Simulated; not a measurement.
Input file for the program:

Input:
```yaml
crystal:
  lattice:
    - [3.9841306738, 0.0, 0.0]
    - [0.0, 3.9841306738, 0.0]
    - [0.0, 0.0, 3.9841306738]
  atoms:
    - { symbol: K, position: [0.5, 0.5, 0.5] }
    - { symbol: Ta, position: [0.0, 0.0, 0.0] }
    - { symbol: O, position: [0.0, 0.5, 0.0] }
    - { symbol: O, position: [0.5, 0.0, 0.0] }
    - { symbol: O, position: [0.0, 0.0, 0.5] }
kpoints:
  mp_grid: { grid: [7, 7, 7] }
hamiltonian:
  xc: pbesol
  pseudopotentials: { paw: { folder: ./paw }, kind: paw }
scf:
  occupations: { method: fixed }
dielectric: {}
```

Output (shortened):

```
Pseudopotential: K, paw, valence charge 9
Pseudopotential: Ta, paw, valence charge 13
Pseudopotential: O, paw, valence charge 6
Functional definition: PBEsol
Crystal: 5 atoms, lattice volume = 63.241 Å³
Basis set: ecut = 420 eV, 1237 PW (Γ), exchange–correlation on 54×54×54 points (8 copies of the dense FFT grid, shifted against one another)
Bands: 25, of which v1, the nominal top of the filled ones, is band 20 counted from 1 (19 counted from 0)
Symmetry: 48 space group operations
k-points: 40 of 343 (irreducible under 8 space group operations, time reversal used)
SCF iter   1: F=—  HF=-13012.484065 eV  |F-HF|=—  |Δ(HF+E_count)|=         —  Δρ=5.51e-2  dr2=1.71e0  ethr=3.10e-3  ⟨swp⟩=4.3  Hψ=4248  notcnv=0  defer=103
preconditioner: auto → Resta (q_TF=auto, 2.528 Å⁻¹)
SCF iter   2: F=—  HF=-13012.134463 eV  |F-HF|=—  |Δ(HF+E_count)|=   3.50e-1  Δρ=2.87e-2  dr2=4.79e-1  ethr=3.10e-3  ⟨swp⟩=2.0  Hψ=1750  notcnv=0  defer=97
SCF iter   3: F=—  HF=-13012.030686 eV  |F-HF|=—  |Δ(HF+E_count)|=   1.04e-1  Δρ=5.46e-3  dr2=1.63e-2  ethr=1.20e-3  ⟨swp⟩=2.0  Hψ=1704  notcnv=0  defer=97
SCF iter   4: F=—  HF=-13012.032988 eV  |F-HF|=—  |Δ(HF+E_count)|=   2.30e-3  Δρ=4.41e-3  dr2=1.04e-2  ethr=4.07e-5  ⟨swp⟩=2.1  Hψ=1742  notcnv=0  defer=112
SCF iter   5: F=—  HF=-13012.030764 eV  |F-HF|=—  |Δ(HF+E_count)|=   2.22e-3  Δρ=7.85e-4  dr2=2.38e-4  ethr=2.60e-5  ⟨swp⟩=2.0  Hψ=1625  notcnv=0  defer=110
SCF iter   6: F=—  HF=-13012.030883 eV  |F-HF|=—  |Δ(HF+E_count)|=   1.19e-4  Δρ=1.05e-4  dr2=4.93e-6  ethr=5.95e-7  ⟨swp⟩=2.0  Hψ=1605  notcnv=0  defer=95
SCF iter   7: F=—  HF=-13012.030894 eV  |F-HF|=—  |Δ(HF+E_count)|=   1.07e-5  Δρ=1.88e-5  dr2=1.44e-7  ethr=1.23e-8  ⟨swp⟩=2.0  Hψ=1425  notcnv=0  defer=68
SCF iter   8: F=—  HF=-13012.030894 eV  |F-HF|=—  |Δ(HF+E_count)|=   1.91e-7  Δρ=2.71e-6  dr2=4.22e-9  ethr=3.59e-10  ⟨swp⟩=2.0  Hψ=1522  notcnv=0  defer=54
SCF iter  10: F=-13012.030894 eV  HF=-13012.030894 eV  |F-HF|=1.27e-11  |Δ(HF+E_count)|=  3.53e-10  Δρ=1.23e-7  dr2=9.96e-12  ethr=1.00e-12  ⟨swp⟩=8.5  Hψ=3408  notcnv=0
SCF 1 converged in 10 iterations: F = -13012.030894 eV  dr2 = 9.96e-12
NSCF: frozen V_eff on 5 k-points
DFPT response loops at Γ: preconditioner auto → none (the input reference at scf.mixing.eps_inf says where Resta's filter doesn't serve); β = 0.50 …
── the response to a field inside a basis, on 8×8×8 k-points: an SCF that follows is theirs, and a resumed run solves both again ──
Crystal: 5 atoms, lattice volume = 63.241 Å³
Bands: 21, of which v1, the nominal top of the filled ones, is band 20 counted from 1 (19 counted from 0)
k-points: 20 of 512
SCF iter   1: F=—  HF=-13012.022418 eV  |F-HF|=—  |Δ(HF+E_count)|=         —  Δρ=2.26e-4  dr2=7.14e-6  ethr=1.00e-1
preconditioner: auto → Resta (q_TF=auto, 2.528 Å⁻¹)
SCF iter   2: F=—  HF=-13012.022418 eV  |F-HF|=—  |Δ(HF+E_count)|=   8.51e-7  Δρ=9.79e-5  dr2=2.29e-6  ethr=1.79e-8
SCF iter   3: F=—  HF=-13012.022419 eV  |F-HF|=—  |Δ(HF+E_count)|=   5.37e-7  Δρ=4.35e-5  dr2=2.96e-7  ethr=5.73e-9
SCF iter   4: F=-13012.022419 eV  HF=-13012.022419 eV  |F-HF|=8.00e-10  |Δ(HF+E_count)|=   1.61e-7  Δρ=4.35e-6  dr2=1.29e-8  ethr=7.40e-10
SCF 1 converged in 4 iterations: F = -13012.022419 eV  dr2 = 1.29e-8
DFPT response loops at Γ: mixed as the last ones told, above
SCF converged after 10 iterations
Free energy (F): -13012.030894 eV
Harris-Foulkes:  -13012.030894 eV  (|F-HF|=1.27e-11)
Internal energy: -13012.030894 eV  (E = F + TS)
E sigma→0 (E₀):  -13012.030894 eV
Fermi energy:    8.569913 eV
--- Per-component energies (eV) ---
  E_band       = -256.648922
  E_kinetic    = 1147.932089
  E_local      = -2209.182334  (includes V_loc(G=0)·N_el)
  E_nonlocal   = 164.907069
  E_hartree    = 787.025970
  E_xc         = -664.214121
  E_vxc        = -669.327514  (∫ρ·V_xc dr)
  E_paw        = -9414.639680  (= ΣΔE_a)
  E_vpaw       = -265.032593  (= ΣTr[D̂ρ^β])
  E_aug_tail   = 0.002516  (compensation charges beyond the density's cutoff)
  E_ewald      = -2824.289864
  E_core_change = 0.427462  (= ΣΔE_core)
  E_smearing   =  0.000000  (= −TS)
  E_closure    = 0.000000  (closes the sum)
  Σ components = -13012.030894   (vs F -13012.030894, Δ=0.00e0)
  [band-id]    e_kinetic+e_local+e_nonlocal+2·e_hartree+e_vxc+e_vpaw+e_augmentation_tail = -256.648827   (vs E_band -256.648922, Δ=9.53e-5)
--- Band table (eV; the first three rows and the last of 40) ---
  k-point 0: bands = ["-58.7682", "-25.2985", "-25.2985", "-25.2985", "-18.4739", "-8.8440", "-8.1270", "-8.1270", "-2.1037", "-2.1037", "-2.1037", "6.2048", "6.2048", "6.2048", "7.5510", "7.5510", "7.5510", "8.0036", "8.0036", "8.0036", "10.7759", "10.7759", …
  k-point 1: bands = ["-58.7682", "-25.3156", "-25.2977", "-25.2977", "-18.4682", "-8.7877", "-8.1225", "-8.0138", "-2.0960", "-2.0960", "-2.0751", "5.7107", "6.1785", "6.1785", "7.2420", "7.2420", "7.4491", "7.4548", "7.9067", "7.9067", "10.8056", "11.3986", …
  k-point 2: bands = ["-58.7682", "-25.3537", "-25.2960", "-25.2960", "-18.4555", "-8.7385", "-8.1122", "-7.6429", "-2.0787", "-2.0787", "-2.0103", "4.3948", "6.1159", "6.1159", "6.6803", "6.6803", "6.8040", "7.2517", "7.8249", "7.8249", "10.8742", "12.5996", …
  k-point 39: bands = ["-58.7680", "-25.3748", "-25.3746", "-25.3746", "-18.4146", "-7.2848", "-7.2231", "-7.2231", "-2.3538", "-2.3538", "-2.3084", "3.2432", "3.3732", "3.3732", "4.6660", "4.7548", "4.7548", "8.5159", "8.5159", "8.5699", "14.8715", …
--- Dielectric response (ions clamped): 3 representative field directions + reference, inside a basis on a mesh of 512 k-points (Σ response iterations 12) ---
  ε∞ (high-frequency dielectric tensor):
        5.438437     0.000000     0.000000
        0.000000     5.438437     0.000000
        0.000000     0.000000     5.438437
  Born effective charges Z* (e; rows j = field, columns β = displacement):
    site 0:
         1.14956    0.00000    0.00000
         0.00000    1.14956    0.00000
         0.00000    0.00000    1.14956
    site 1:
         8.71450    0.00000    0.00000
         0.00000    8.71450    0.00000
         0.00000    0.00000    8.71450
    site 2:
        -1.66359    0.00000    0.00000
         0.00000   -6.53689    0.00000
         0.00000    0.00000   -1.66359
    site 3:
        -6.53689    0.00000    0.00000
         0.00000   -1.66359    0.00000
         0.00000    0.00000   -1.66359
    site 4:
        -1.66359    0.00000    0.00000
         0.00000   -1.66359    0.00000
         0.00000    0.00000   -6.53689
  Z* charge neutrality: 3.119e-3 e pre-enforcement
  solved inside a basis spanned on kpoints, on 8×8×8 k-points, its susceptibility summed on 12×12×12: ε∞ is read to err by 1.6e-2, Z* by 3.8e-2 e (field_mesh …
```

Cost: roughly 50 core-seconds on shared cores.

Space group Pm-3m (cubic perovskite). The cell was relaxed with PBEsol under the symmetry of its start. The run is not spin-polarised. Spin–orbit coupling is left out wherever it is not named.

Potentials: the earlier of the program's two PAW sets. The files were generated under PBE; for other functionals the program regenerates the frozen cores, and for LDA and PBEsol the local potential too.

The program is a plane-wave DFT code.
